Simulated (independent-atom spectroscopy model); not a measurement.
# X-ray reflectivity of B₄C / Ir / CoSi₂ / SnO₂ / MgO

Calculated: specular X-ray reflectivity by Parratt recursion with Névot-Croce roughness and Henke factors; no beam divergence or background; θ is the grazing angle of incidence, not 2θ. Photon energy 10000 eV; layers from the top.

| layer | density (g/cm³) | thickness (nm) | roughness of its top (nm) |
| --- | --- | --- | --- |
| B₄C | 2.45 | 36.7 | 0.99 |
| Ir | 20.01 | 13.4 | 0.27 |
| CoSi₂ | 4.62 | 2.19 | 0.73 |
| SnO₂ | 6.07 | 1.97 | 0.41 |
| MgO | 3.58 | substrate | 0.66 |

(θ (°), log₁₀ R): (0.060, 0.00), (0.070, 0.00), (0.080, 0.00), (0.090, 0.00), (0.100, 0.00), (0.110, 0.00), (0.120, 0.00), (0.130, 0.00), (0.140, 0.00), (0.150, 0.00), (0.160, 0.00), (0.170, 0.00), (0.180, 0.00), (0.190, -0.01), (0.200, -0.05), (0.210, -0.02), (0.220, -0.02), (0.230, -0.02), (0.240, -0.04), (0.250, -0.05), (0.260, -0.05), (0.270, -0.04), (0.280, -0.04), (0.290, -0.04), (0.300, -0.05), (0.310, -0.06), (0.320, -0.07), (0.330, -0.08), (0.340, -0.07), (0.350, -0.07), (0.360, -0.08), (0.370, -0.09), (0.380, -0.11), (0.390, -0.13), (0.400, -0.14), (0.410, -0.16), (0.420, -0.17), (0.430, -0.19), (0.440, -0.23), (0.450, -0.29), (0.460, -0.38), (0.470, -0.50), (0.480, -0.64), (0.490, -0.80), (0.500, -1.00), (0.510, -1.23), (0.520, -1.41), (0.530, -1.45), (0.540, -1.38), (0.550, -1.32)

The reflectivity stays below one half from 0.46° on. Away from its ends the grid shows 2 minima deeper than 0.02 in log₁₀ R, and log₁₀ R is -1.3 at 0.55°.
